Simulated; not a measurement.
AlP in space group P6_222 (No. 180; Al on 3d, P on 3c) under volume change, DFT-PBE with PAW potentials, shape and atoms relaxed at each volume.

```tsv
V (Å³/atom)	E − E(relaxed) (meV/atom)	P (GPa)	gap on the k-mesh (eV)
16.926	50.1	10.38	0.79
17.484	21.1	6.37	0.88
18.042	5.0	2.94	0.92
18.600	0.0	0.00	0.95
19.158	4.5	-2.51	0.98
19.716	17.1	-4.66	1.01
20.274	36.6	-6.49	1.03
```

Q: What does a third-order Birch–Murnaghan fit give for V₀, B₀ and B′?

A: V₀ = 18.60 Å³/atom, B₀ = 90.3 GPa, B′ = 4.2.

Q: What slope does a straight line through all seven gaps against ln V have, and what pressure coefficient follows with B₀?

A: dE_g/d ln V ≈ 1.2 eV, so dE_g/dP = −(dE_g/d ln V)/B₀ ≈ -13 meV/GPa (for the gap sampled on this mesh). This is an average over the whole range: the gap changes fastest between the two smallest volumes, and more slowly around equilibrium.

The cell is a constructed one: a structure type filled with these elements; neither database checked (COD, Materials Project) lists it. It is not the phase usual at ambient conditions (space group No. 216). The PBE relaxation kept the symmetry of its start; whether a distortion lowers the energy is not shown.

Potentials: the later of the program's two PAW sets.
